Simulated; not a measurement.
# ZnS with yttrium replacing Zn: gradients before and after relaxing the atoms

Start: a supercell of ZnS (space group P6_3mc) built from an entry of the Crystallography Open Database (COD), with all atoms left at the host's positions.

```
Y Zn S
1.0
     7.64540    0.00000    0.00000
    -5.73405    9.93167    0.00000
     0.00000    0.00000   12.52000
Y Zn S
1 23 24
Cartesian
  0.0000 0.0000 0.0000
  -1.9113 3.3106 0.0000
  -3.8227 6.6211 0.0000
  3.8227 0.0000 0.0000
  1.9114 3.3106 0.0000
  0.0000 6.6211 0.0000
  0.0000 0.0000 6.2600
  -1.9113 3.3106 6.2600
  -3.8227 6.6211 6.2600
  3.8227 0.0000 6.2600
  1.9114 3.3106 6.2600
  0.0000 6.6211 6.2600
  0.0000 2.2070 3.1300
  -1.9114 5.5176 3.1300
  -3.8227 8.8281 3.1300
  3.8227 2.2070 3.1300
  1.9113 5.5176 3.1300
  0.0000 8.8281 3.1300
  1.9114 1.1035 9.3900
  0.0000 4.4141 9.3900
  -1.9113 7.7246 9.3900
  5.7341 1.1035 9.3900
  3.8227 4.4141 9.3900
  1.9114 7.7246 9.3900
  0.0000 0.0000 2.3475
  -1.9113 3.3106 2.3475
  -3.8227 6.6211 2.3475
  3.8227 0.0000 2.3475
  1.9114 3.3106 2.3475
  0.0000 6.6211 2.3475
  0.0000 0.0000 8.6075
  -1.9113 3.3106 8.6075
  -3.8227 6.6211 8.6075
  3.8227 0.0000 8.6075
  1.9114 3.3106 8.6075
  0.0000 6.6211 8.6075
  0.0000 2.2070 5.4775
  -1.9114 5.5176 5.4775
  -3.8227 8.8281 5.4775
  3.8227 2.2070 5.4775
  1.9113 5.5176 5.4775
  0.0000 8.8281 5.4775
  1.9114 1.1035 11.7375
  0.0000 4.4141 11.7375
  -1.9113 7.7246 11.7375
  5.7341 1.1035 11.7375
  3.8227 4.4141 11.7375
  1.9114 7.7246 11.7375
```

Sites (sets of like atoms) are named by element and the number of their first atom in this list.

Level of theory: DFT, PBE, plane waves and PAW, scalar-relativistic, 420 eV cutoff, Γ-centred 3×2×2 k-points, Fermi–Dirac smearing 0.01 eV, cell charge +1.

The largest force at the start is 3.5 eV/Å. Relaxing the ions at fixed cell moves them by 0.270 Å at most (atom 48, S) and 0.084 Å rms.

| site | atom | moved (Å) | first shell before | first shell after | V_zz before (10²¹ V/m²) | η before |
| --- | --- | --- | --- | --- | --- | --- |
| Y | 1 | 0.047 | 4 S at 2.34–2.35 Å | 4 S at 2.56–2.58 Å | 0.23 | 0.50 |
| Zn4 | 4 | 0.048 | 4 S at 2.34–2.35 Å | 4 S at 2.32–2.34 Å | 1.31 | 0.99 |
| Zn18 | 18 | 0.095 | 4 S at 2.34–2.35 Å | 4 S at 2.32–2.36 Å | 1.39 | 0.37 |
| S25 | 25 | 0.203 | 3 Zn at 2.34 Å, 1 Y at 2.35 Å | 3 Zn at 2.36 Å, 1 Y at 2.58 Å | -7.62 | 0.03 |
| S28 | 28 | 0.011 | 4 Zn at 2.34–2.35 Å | 4 Zn at 2.32–2.35 Å | -0.94 | 0.40 |
| S34 | 34 | 0.033 | 4 Zn at 2.34–2.35 Å | 4 Zn at 2.32–2.33 Å | -0.55 | 0.02 |
| S37 | 37 | 0.053 | 4 Zn at 2.34–2.35 Å | 4 Zn at 2.32–2.34 Å | 0.96 | 0.30 |
| S38 | 38 | 0.013 | 4 Zn at 2.34–2.35 Å | 4 Zn at 2.33 Å | 0.62 | 0.10 |
| S39 | 39 | 0.046 | 4 Zn at 2.34–2.35 Å | 4 Zn at 2.32–2.34 Å | 1.06 | 0.26 |
| S40 | 40 | 0.005 | 4 Zn at 2.34–2.35 Å | 4 Zn at 2.33–2.34 Å | 0.55 | 0.19 |
| S42 | 42 | 0.045 | 4 Zn at 2.34–2.35 Å | 4 Zn at 2.32–2.34 Å | 1.06 | 0.26 |
| S44 | 44 | 0.045 | 4 Zn at 2.34–2.35 Å | 4 Zn at 2.32–2.35 Å | 0.78 | 0.79 |
| S45 | 45 | 0.015 | 4 Zn at 2.34–2.35 Å | 4 Zn at 2.32–2.36 Å | -0.87 | 0.15 |
| S46 | 46 | 0.213 | 1 Y at 2.34 Å, 3 Zn at 2.34–2.35 Å | 3 Zn at 2.33–2.36 Å, 1 Y at 2.56 Å | -7.67 | 0.08 |
| S47 | 47 | 0.033 | 4 Zn at 2.34–2.35 Å | 4 Zn at 2.30–2.35 Å | -0.74 | 0.88 |
| S48 | 48 | 0.270 | 3 Zn at 2.34–2.35 Å, 1 Y at 2.34 Å | 3 Zn at 2.35–2.36 Å, 1 Y at 2.57 Å | -7.69 | 0.05 |

Question: How do the gradients change?

Answer: 

```json
{"site": "Y", "atom": "1", "V_zz after": "-1.24", "η after": "0.19", "change of V_zz": "–"}
{"site": "Zn4", "atom": "4", "V_zz after": "2.29", "η after": "0.03", "change of V_zz": "+0.98"}
{"site": "Zn18", "atom": "18", "V_zz after": "1.78", "η after": "0.91", "change of V_zz": "+0.39"}
{"site": "S25", "atom": "25", "V_zz after": "-5.77", "η after": "0.03", "change of V_zz": "+1.85"}
{"site": "S28", "atom": "28", "V_zz after": "1.14", "η after": "0.17", "change of V_zz": "–"}
{"site": "S34", "atom": "34", "V_zz after": "-0.78", "η after": "0.09", "change of V_zz": "–"}
{"site": "S37", "atom": "37", "V_zz after": "0.93", "η after": "0.39", "change of V_zz": "-0.03"}
{"site": "S38", "atom": "38", "V_zz after": "0.37", "η after": "0.45", "change of V_zz": "-0.25"}
{"site": "S39", "atom": "39", "V_zz after": "0.94", "η after": "0.45", "change of V_zz": "-0.12"}
{"site": "S40", "atom": "40", "V_zz after": "0.36", "η after": "0.82", "change of V_zz": "-0.19"}
{"site": "S42", "atom": "42", "V_zz after": "0.97", "η after": "0.46", "change of V_zz": "-0.09"}
{"site": "S44", "atom": "44", "V_zz after": "-0.77", "η after": "0.55", "change of V_zz": "-1.55"}
{"site": "S45", "atom": "45", "V_zz after": "0.64", "η after": "0.37", "change of V_zz": "–"}
{"site": "S46", "atom": "46", "V_zz after": "-6.53", "η after": "0.10", "change of V_zz": "+1.14"}
{"site": "S47", "atom": "47", "V_zz after": "-1.01", "η after": "0.31", "change of V_zz": "–"}
{"site": "S48", "atom": "48", "V_zz after": "-6.59", "η after": "0.03", "change of V_zz": "+1.10"}
```

The largest change of V_zz along a kept axis is on S25, from -7.62 to -5.77. Small gradients that grow severalfold: Y (0.23 to -1.24). In per cent, |V_zz| changes by +28 to +74 on Zn, -40 to -3 on S (all sites that start above 0.5, bar those whose gradient vanishes or changes sign or whose main axis turns by over 40°). Where |V_zz| stays above 0.1 and the axes keep their order, η moves most on Zn4, from 0.99 to 0.03. On S42, S39, S37, S44, S38, S41, Zn8, Zn17 (not all in the table) V_xx and V_yy change places (or their axes turn by over 50°), so the two values of η hide a larger change. V_zz changes sign on S44 (axis turned by 15°), S31 (axis turned by 10°) (not all in the table). On S28, S45, S47, S34, Y, S30, S27, S32 and 5 more sites (not all in the table) the largest principal value lies along another axis in the second run, so the two V_zz can't be compared directly. The table leaves out 32 of the 48 sites, with |V_zz| up to 7.65; their tensors move by 1.39 at most along any direction. The statements above cover all sites. The host's own positions weren't relaxed first, so part of the change far from the defect can be the host's relaxation.

The defect repeats with the cell of 48 atoms, so it feels its images: sites between two images don't show the values beside a lone defect, and zeros or small values of η there can come from the images' arrangement. S and Zn carry a gradient in the pure host already, so the values there aren't the defect's effect alone. A uniform background compensates the cell's charge. Without spin–orbit coupling (the program notes it for Y) the gradients can shift by some per cent, and by up to a factor of two, as the program warns.
Before: The neighbours have not yet relaxed around the defect (largest force 3.5 eV/Å), so the values at and beside it are those of a strained start, not of the defect in a real crystal.

Timing: of two timed runs behind this (inputs of 48 atoms), the shorter took 2 min of wall time and the longer 5.6 min, on 4 threads of Arm Neoverse V1. Launch command: `dft run input.yaml --threads 4 --pin off --max-ram 8192MiB --backend cpu --events-out ev --progress --plain --runs-dir out`. The machines were shared, and the program was a development build.
